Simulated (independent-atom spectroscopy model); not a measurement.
## Sm₂Zn₁₇: electron backscattering and penetration

Material: Sm₂Zn₁₇, density 7.853 g/cm³ (from a DFT-relaxed cell). Monte Carlo simulation with 6000 electron tracks, free-atom Dirac elastic cross sections and the Joy-Luo stopping power; no straggling, secondaries or channelling.

Beam tilt 30° from the normal.

| beam (keV) | backscatter coefficient | mean exit energy / beam energy | depth holding 99 % of tracks (nm) | median deposition depth (nm) | radius holding 90 % of exits (nm) |
| --- | --- | --- | --- | --- | --- |
| 2 | 0.37 | 0.70 | 34 | 9.3 | 17 |
| 7 | 0.36 | 0.72 | 210 | 63 | 120 |
| 20 | 0.39 | 0.73 | 1100 | 330 | 660 |

Run: 0.59 s of CPU time on 1 thread of Intel(R) Xeon(R) Processor @ 2.60GHz (shared host), peak memory 0.87 GiB.
